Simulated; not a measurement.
In PBE (plane waves, PAW), SnO in the orthorhombic phase (Pmmn; Sn on 2b, O on 2a) relaxes to a = 3.863 Å, b = 3.874 Å, c = 5.073 Å. O has 4 nearest neighbours from 2.25 Å (tetrahedral). Its formation energy from the elements is -1.25 eV/atom, with no fitted shifts.

The Kohn–Sham gap is 0.50 eV (indirect). The hole mass is 0.60, 4.0, 19 mₑ (principal values). The valence-band maximum lies slightly off Γ and only about 3 meV above the band's energy at Γ, so the two heavy in-plane masses hold only very close to the maximum and don't describe holes at room temperature.

An equation-of-state fit gives a bulk modulus of 18.4 GPa.

The cell lies within 0.08 Å of space group P4/nmm, so the lower symmetry may be a remainder of the relaxation. The cell was relaxed with PBE under the symmetry of its start. A crystal of weakly bound layers computed without a dispersion correction: the cell and the soft elastic constants depend strongly on that. The references are the lowest solids computed at this level, not always the standard phases (solids in place of the gases). Scalar-relativistic: spin–orbit coupling is off unless named, which matters more the heavier the elements.

Potentials: the later of the program's two PAW sets.
